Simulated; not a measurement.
Input:

Input:
```yaml
crystal:
  lattice:
    - [0.0, 1.7800464601, 1.7800464601]
    - [1.7800464601, 0.0, 1.7800464601]
    - [1.7800464601, 1.7800464601, 0.0]
  atoms:
    - { symbol: Cu, position: [0.0, 0.0, 0.0] }
kpoints:
  mp_grid: { grid: [20, 20, 20] }
  band_path:
    path:
      - [[0.0, 0.0, 0.0], [0.5, 0.0, 0.5], [0.625, 0.25, 0.625]]  # Γ-X-U
      - [[0.375, 0.375, 0.75], [0.0, 0.0, 0.0], [0.5, 0.5, 0.5], [0.5, 0.25, 0.75], [0.5, 0.0, 0.5]]  # K-Γ-L-W-X
    npoints: 18
hamiltonian:
  xc: r2scan
  dispersion: d4
  pseudopotentials: { kind: paw }
scf:
  n_extra_bands: 8
  convergence: { dr2_threshold: 0.0000000001 }
  occupations: { method: gaussian, width: 0.1 }
checkpoint: { write: metal.run }
output:
  forces: true
  stress: true
  eigenvalues: true
  cutoff_correction: 700 eV
  dos:
    e_range: [-15.0, 12.0]
    de: 0.05
    nscf_kmesh: { grid: [30, 30, 30] }
    projected: { site_lists: { cell: [Cu] } }
```

Output (shortened):

```
Pseudopotential: Cu, paw, valence charge 19
Functional definition: r2SCAN
Crystal: 1 atoms, lattice volume = 11.280 Å³
Basis set: ecut = 500 eV, 283 PW (Γ), exchange–correlation on 80×80×80 points (64 copies of the dense FFT grid, shifted against one another)
Bands: 18, of which v1, the nominal top of the filled ones, is band 10 counted from 1 (9 counted from 0)
Symmetry: 48 space group operations
Space group: Fm-3m (ITA 225), of the structure as read, at distance tolerance 2.2e-5 Å
k-points: 256 of 8000
SCF iter   1: F=—  HF=-6631.457708 eV  |F-HF|=—  |Δ(HF+E_count)|=         —  Δρ=4.05e-2  dr2=1.01e-1  dr2_τ=7.21e-4  ethr=1.77e-3  ⟨swp⟩=5.1  Hψ=22947  notcnv=0  defer=88
preconditioner: auto → none
SCF iter   2: F=—  HF=-6631.467903 eV  |F-HF|=—  |Δ(HF+E_count)|=   1.02e-2  Δρ=3.84e-2  dr2=8.89e-2  dr2_τ=1.09e-3  ethr=5.31e-4  ⟨swp⟩=3.0  Hψ=9725  notcnv=0  defer=838
SCF iter   3: F=—  HF=-6631.439475 eV  |F-HF|=—  |Δ(HF+E_count)|=   2.84e-2  Δρ=5.55e-3  dr2=1.97e-3  dr2_τ=1.32e-5  ethr=4.68e-4  ⟨swp⟩=2.1  Hψ=6471  notcnv=0  defer=835
SCF iter   4: F=—  HF=-6631.439353 eV  |F-HF|=—  |Δ(HF+E_count)|=   1.22e-4  Δρ=2.60e-4  dr2=6.43e-6  dr2_τ=5.05e-7  ethr=1.04e-5  ⟨swp⟩=1.0  Hψ=4890  notcnv=0  defer=835
SCF iter   5: F=—  HF=-6631.439364 eV  |F-HF|=—  |Δ(HF+E_count)|=   1.14e-5  Δρ=1.47e-4  dr2=1.08e-6  dr2_τ=2.49e-8  ethr=3.38e-8  ⟨swp⟩=2.1  Hψ=5023  notcnv=0  defer=835
SCF iter   6: F=—  HF=-6631.439361 eV  |F-HF|=—  |Δ(HF+E_count)|=   3.24e-6  Δρ=4.85e-5  dr2=1.67e-7  dr2_τ=1.64e-9  ethr=5.69e-9  ⟨swp⟩=2.3  Hψ=6216  notcnv=0  defer=835
SCF iter   7: F=—  HF=-6631.439361 eV  |F-HF|=—  |Δ(HF+E_count)|=   3.80e-8  Δρ=5.48e-6  dr2=2.09e-9  dr2_τ=2.53e-11  ethr=8.78e-10  ⟨swp⟩=2.0  Hψ=5018  notcnv=0  defer=835
SCF iter   8: F=-6631.439361 eV  HF=-6631.439361 eV  |F-HF|=9.09e-13  |Δ(HF+E_count)|=  2.19e-10  Δρ=3.65e-7  dr2=1.15e-11  dr2_τ=4.57e-13  ethr=1.00e-12  ⟨swp⟩=7.3  Hψ=21672  notcnv=0
SCF 1 converged in 8 iterations: F = -6631.439361 eV  dr2 = 1.15e-11
NSCF: frozen V_eff on 110 k-points
NSCF: frozen V_eff on 752 k-points
SCF converged after 8 iterations
Free energy (F): -6631.439361 eV
Harris-Foulkes:  -6631.439361 eV  (|F-HF|=9.09e-13)
Internal energy: -6631.438152 eV  (E = F + TS)
E sigma→0 (E₀):  -6631.438757 eV
Entropy (-TS):   -0.001209 eV (-1.209 meV/atom)
Estimated correction to a cutoff of 700 eV: -0.000780 eV
Fermi energy:    17.541556 eV
--- Per-component energies (eV) ---
  E_band       = -369.605962
  E_kinetic    = 300.216766
  E_local      = -3975.949407  (includes V_loc(G=0)·N_el)
  E_nonlocal   = 395.233555
  E_hartree    = 1758.877930
  E_xc         = -84.070412
  E_vxc        = -125.085699  (∫ρ·V_xc dr)
  E_paw        = -1677.949893  (= ΣΔE_a)
  E_vpaw       = -490.787053  (= ΣTr[D̂ρ^β])
  E_aug_tail   = 0.000153  (compensation charges beyond the density's cutoff)
  E_vtau       = 9.009591  (kinetic-family band-sum trace: ∫τ·v_τ [+ j·A + Jᵃ·Aᵃ] dr)
  E_ewald      = -3347.294686
  E_disp       = -0.201050  (pairwise vdW)
  E_core_change = -0.301108  (= ΣΔE_core)
  E_smearing   = -0.001209  (= −TS)
  E_closure    = 0.000000  (closes the sum)
  Σ components = -6631.439361   (vs F -6631.439361, Δ=0.00e0)
  [band-id]    e_kinetic+e_local+e_nonlocal+2·e_hartree+e_vxc+e_vpaw+e_augmentation_tail+e_vtau = -369.606234   (vs E_band -369.605962, Δ=-2.73e-4)
--- Forces (eV/Å), atoms counted from 1 ---
  atom   1  Cu     0.00000000     0.00000000     0.00000000
  max |Σ_I F_I| component: 0.0 eV/Å
--- Stress (GPa, compression-positive) ---
       -0.001030       0.000000       0.000000
        0.000000      -0.001030       0.000000
        0.000000       0.000000      -0.001030
  P = ⅓ Tr σ = -0.0010 GPa (-0.010 kbar)
--- Band table (eV; the first three rows and the last of 256) ---
  k-point 0: bands = ["-98.9878", "-54.7372", "-54.7372", "-54.7372", "7.4682", "14.3108", "14.3108", "14.3108", "15.1941", "15.1941", "41.3335", "44.5388", "44.5388", "44.5388", "47.0900", "47.0900", "47.0900", "51.0381"]
  k-point 1: bands = ["-98.9874", "-54.7404", "-54.7376", "-54.7376", "7.5664", "14.2885", "14.3300", "14.3300", "15.1863", "15.1863", "40.8712", "43.1711", "44.2074", "44.2074", "47.5582", "47.5582", "48.3527", "51.5614"]
  k-point 2: bands = ["-98.9862", "-54.7498", "-54.7390", "-54.7390", "7.8584", "14.2268", "14.3812", "14.3812", "15.1689", "15.1689", "38.9042", "42.3110", "43.5742", "43.5742", "48.5675", "48.5675", "48.9790", "53.2946"]
  k-point 255: bands = ["-98.9648", "-54.8247", "-54.8247", "-54.7879", "13.0253", "13.7228", "13.7228", "15.1463", "16.0000", "24.1920", "24.1920", "26.3644", "27.3330", "47.5816", "47.5816", "48.9671", "54.0370", "67.6451"]
```

Cost: roughly 36 core-seconds on shared cores.

The cell was relaxed with r²SCAN+D4 under the symmetry of its start. No spin polarisation was allowed. The pairwise dispersion correction was not fitted to metals.

Potentials: the later of the program's two PAW sets.

The program is a plane-wave DFT code.
